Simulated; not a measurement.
The relaxed structure here is a generated cell of BaS2: the first start was made by a random draw of sites in a space group, and the end was not matched to a known phase here, so it may be hypothetical.

A relaxed cell of BaS2 (Amm2 (No. 38)), relaxed on a k-mesh at least as fine as the one used below. Computed with PBE (plane waves to 420 eV, PAW, scalar-relativistic). Γ-centred k-mesh 6×5×3 on the run's cell (coarser than for final values), Fermi–Dirac smearing 0.05 eV.

```xyz
6
Lattice="4.2675 0.0000 0.0000 0.0000 2.6436 4.0797 0.0000 -5.2872 8.1594" Properties=species:S:1:pos:R:3 pbc="T T T"
Ba     0.0000     0.0000     6.5226
Ba     0.0000    -2.6436    10.6023
S      2.1337     1.5792     4.5748
S      2.1337    -1.0644     8.6545
S      2.1337    -1.5792     4.5748
S      2.1337    -4.2228     8.6545
```

The atoms are displaced by (Å):

```tsv
atom	ux	uy	uz
Ba1	-0.138	0.080	0.065
Ba2	0.067	0.022	-0.056
S3	0.014	-0.052	-0.118
S4	0.130	-0.042	-0.138
S5	-0.059	0.003	-0.012
S6	-0.021	0.032	0.001
```

Task: What forces (eV/Å) and pressure result?

Result: 
| atom | Fx | Fy | Fz |
|---|---|---|---|
| Ba1 | 0.58 | 0.13 | -0.60 |
| Ba2 | -0.12 | 0.04 | 0.08 |
| S3 | 0.05 | 0.81 | 0.13 |
| S4 | -0.51 | 0.39 | 0.41 |
| S5 | -0.08 | -0.51 | 0.14 |
| S6 | 0.08 | -0.86 | -0.16 |

Pressure -0.3 GPa.

Task: Estimate the energy cost of the displacement in the harmonic approximation and compare with the calculation.

Result: For a harmonic well ΔE = −½ Σ F·u = 0.171 eV a cell, or 29 meV/atom. The calculated energy relative to the undisplaced cell is +0.03 eV/atom, so the harmonic estimate holds well.

The relaxed cell holds bonded S–S pairs (2.13 Å). No spin polarisation in the result.

The run that gave the undisplaced cell could not lose the symmetry of its start; a randomly shaken copy of 6 atoms returns to this structure.
